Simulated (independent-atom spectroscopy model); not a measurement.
**X-ray reflectivity of V / Si**

Model calculation of the specular X-ray reflectivity by Parratt recursion with Névot-Croce roughness and Henke factors; no beam divergence or background; θ is the grazing angle of incidence, not 2θ. Photon energy 6930.3 eV; layers from the top.

```tsv
layer	density (g/cm³)	thickness (nm)	roughness of its top (nm)
V	6.1	1.84	0.61
Si	2.33	substrate	0.22
```

```csv
θ (°),log₁₀ R
0.1,-0.03
0.15,-0.05
0.2,-0.07
0.25,-0.15
0.3,-0.85
0.35,-1.17
0.4,-1.40
0.45,-1.57
0.5,-1.71
0.55,-1.84
0.6,-1.95
0.65,-2.05
0.7,-2.15
0.75,-2.24
0.8,-2.33
0.85,-2.41
0.9,-2.49
0.95,-2.57
1,-2.65
1.05,-2.73
1.1,-2.81
1.15,-2.88
1.2,-2.96
1.25,-3.04
1.3,-3.12
1.35,-3.20
1.4,-3.28
1.45,-3.36
1.5,-3.44
1.55,-3.52
1.6,-3.61
1.65,-3.69
1.7,-3.78
1.75,-3.87
1.8,-3.96
1.85,-4.05
1.9,-4.15
1.95,-4.24
2,-4.34
2.05,-4.44
```

The reflectivity stays below one half from 0.3° on. Away from its ends the grid shows no minima deeper than 0.02 in log₁₀ R, and log₁₀ R is -4.4 at 2.05°.
